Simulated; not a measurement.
With plane-wave PAW PBEsol, MgBeS2 in the trigonal phase (P3m1; Be on 1b, S on 1b, Mg on 1c, S on 1c) relaxes to a = 3.682 Å, c = 6.192 Å. Be has 4 nearest neighbours from 2.08 Å (tetrahedral); Mg has 4 nearest neighbours from 2.36 Å (tetrahedral); S on 1c has 4 nearest neighbours from 2.22 Å (tetrahedral). Its formation energy from the elements is -1.14 eV/atom, with no fitted shifts.

It is gapped at this level: 3.46 eV (indirect). The screened hybrid HSE06 puts the gap at 4.62 eV. The electron mass is 0.36, 0.36, 0.80 mₑ (principal values).

The bulk modulus is 69.2 GPa. The relaxed-ion elastic constants in GPa are C11 = 106, C12 = 47.1, C13 = 44.0, C14 = -2.8, C33 = 158, C44 = 18.9. The elastic constants imply a Debye temperature near 444 K. Perturbation theory gives ε∞ = 4.78 (xx = yy), 4.87 (zz). Letting the ions move raises it to ε0 = 8.06 (xx = yy), 7.30 (zz). Born charges are Be +1.76, S -1.84 to -1.81, Mg +1.89 e. The phonon dispersion is stable (no imaginary branch). Without the LO–TO term the highest mode at Γ lies at 568 cm⁻¹.

The start of the workflow was typed in or built on a structure type; neither database checked (COD, Materials Project) lists it. Its standing as an ambient phase is unchecked. The cell was relaxed with PBEsol under the symmetry of its start. The volume moved by 19 % from the start of the relaxation. The references are the lowest solids computed at this level, not always the standard phases.

Potentials: the earlier of the program's two PAW sets. The files were generated under PBE; for other functionals the program regenerates the frozen cores, and for LDA and PBEsol the local potential too.
